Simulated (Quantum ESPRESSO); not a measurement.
**Electric field gradients in LiMgVO4**

```
LiMgVO4
1.0
    2.85696    -4.35716     0.00000
    2.85696     4.35716     0.00000
    0.00000     0.00000     6.32334
Li Mg V O
2 2 2 8
Cartesian
  2.85696  -2.93934   4.74250
  2.85696   2.93934   1.58083
  2.85696   0.00000   3.16167
  2.85696   0.00000   0.00000
  2.85696   3.08653   4.74250
  2.85696  -3.08653   1.58083
  2.85696   2.09083   6.13712
  2.85696  -2.09083   0.18622
  2.85696  -2.09083   2.97545
  2.85696   2.09083   3.34789
  4.30966   0.17298   1.58083
  1.40425  -0.17298   4.74250
  4.30966  -0.17298   4.74250
  1.40425   0.17298   1.58083
```
The cell comes from the Materials Project (a computed structure). It is LiMgVO4 in Cmcm; whether this form has been observed was not checked. Stability against distortions was not tested. Forces on the atoms reach 0.53 eV/Å at this level. The run has no spin polarisation.

Computed: field gradients by a PBE PAW density (pw.x of a modified build of Quantum ESPRESSO, JTH datasets) with the all-electron reconstruction of Petrilli and co-workers, 22.5 Ha, k-mesh 5×5×4 through Γ.

```
site                       site symmetry  Vzz (a.u.)   η_Q       ∣C_Q∣ (MHz)
-------------------------  -------------  ----------  ----  ----------------
Li (atoms 1, 2)                      m2m  under 0.02     –  under 0.19 (⁷Li)
Mg (atoms 3, 4)                      2/m      -0.052  0.66       2.42 (²⁵Mg)
V (atoms 5, 6)                       m2m       0.159  0.18        1.95 (⁵¹V)
O1 (atoms 7, 8, 9, 10)                 m       0.172  0.00        1.03 (¹⁷O)
O2 (atoms 11, 12, 13, 14)              m       0.263  0.37        1.58 (¹⁷O)
```

Quadrupole moments taken as inputs (sizes, barn, from the tables of PySCF and pymatgen): ⁷Li 0.0401, ²⁵Mg 0.199, ⁵¹V 0.052, ¹⁷O 0.0256.

Principal values are ordered |Vxx| ≤ |Vyy| ≤ |Vzz|, η = (Vxx − Vyy)/Vzz, and C_Q = eQVzz/h is given by its size. Cores are frozen. Against all-electron runs on small test molecules, this scheme's |Vzz| missed by −2 to +6 % on O. Mg, V had no test against all-electron runs.
